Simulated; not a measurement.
As (diamond, Fd-3m) at seven volumes, PBEsol (plane waves, PAW), scaled uniformly. One row is withheld.

```json
[
 {"V (Å³/atom)": "24.595", "P (GPa)": "5.81"},
 {"V (Å³/atom)": "25.406", "P (GPa)": "?"},
 {"V (Å³/atom)": "26.216", "P (GPa)": "1.56"},
 {"V (Å³/atom)": "27.027", "P (GPa)": "0.00"},
 {"V (Å³/atom)": "27.838", "P (GPa)": "-1.33"},
 {"V (Å³/atom)": "28.649", "P (GPa)": "-2.54"},
 {"V (Å³/atom)": "29.460", "P (GPa)": "-3.69"}
]
```

### Question
Fit the shown pressures and predict the withheld one.

### Answer
P = (3/2)B₀(x^(7/2) − x^(5/2))[1 + (3/4)(B′ − 4)(x − 1)] with x = (V₀/V)^(2/3). Least squares on the six rows gives V₀ = 27.029 Å³/atom, B₀ = 50.4 GPa, B′ = 4.17. At V = 25.406, x = 1.0421 and P = 3.55 GPa. The run itself gave 3.50 GPa.

The start of the workflow was typed in or built on a structure type; neither database checked (COD, Materials Project) lists it. It is not the phase usual at ambient conditions (space group No. 166). The cell was relaxed with PBEsol under the symmetry of its start. At this level the phase is mechanically unstable.

Potentials: the earlier of the program's two PAW sets. The files were generated under PBE; for other functionals the program regenerates the frozen cores, and for LDA and PBEsol the local potential too.
